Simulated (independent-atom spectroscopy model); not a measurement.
## X-ray reflectivity of IrO₂ / Cu / GaAs

Model calculation of the specular X-ray reflectivity by Parratt recursion with Névot-Croce roughness and Henke factors; no beam divergence or background; θ is the grazing angle of incidence, not 2θ. Photon energy 10000 eV; layers from the top.

```tsv
layer	density (g/cm³)	thickness (nm)	roughness of its top (nm)
IrO₂	10.12	27.2	0.37
Cu	7.85	46.4	0.64
GaAs	5.32	substrate	0.82
```

| θ (°) | log₁₀ R |
| --- | --- |
| 0.06 | -0.01 |
| 0.07 | -0.01 |
| 0.08 | -0.01 |
| 0.09 | -0.01 |
| 0.1 | -0.02 |
| 0.11 | -0.02 |
| 0.12 | -0.02 |
| 0.13 | -0.02 |
| 0.14 | -0.02 |
| 0.15 | -0.03 |
| 0.16 | -0.03 |
| 0.17 | -0.03 |
| 0.18 | -0.03 |
| 0.19 | -0.04 |
| 0.2 | -0.04 |
| 0.21 | -0.04 |
| 0.22 | -0.04 |
| 0.23 | -0.05 |
| 0.24 | -0.05 |
| 0.25 | -0.06 |
| 0.26 | -0.06 |
| 0.27 | -0.07 |
| 0.28 | -0.08 |
| 0.29 | -0.09 |
| 0.3 | -0.11 |
| 0.31 | -0.14 |
| 0.32 | -0.20 |
| 0.33 | -0.32 |
| 0.34 | -0.54 |
| 0.35 | -0.75 |
| 0.36 | -0.80 |
| 0.37 | -0.85 |
| 0.38 | -0.90 |
| 0.39 | -1.05 |
| 0.4 | -1.23 |
| 0.41 | -1.30 |
| 0.42 | -1.40 |
| 0.43 | -1.43 |
| 0.44 | -1.36 |
| 0.45 | -1.39 |

The reflectivity stays below one half from 0.33° on. Away from its ends the grid shows 1 minimum deeper than 0.02 in log₁₀ R, and log₁₀ R is -1.4 at 0.45°.
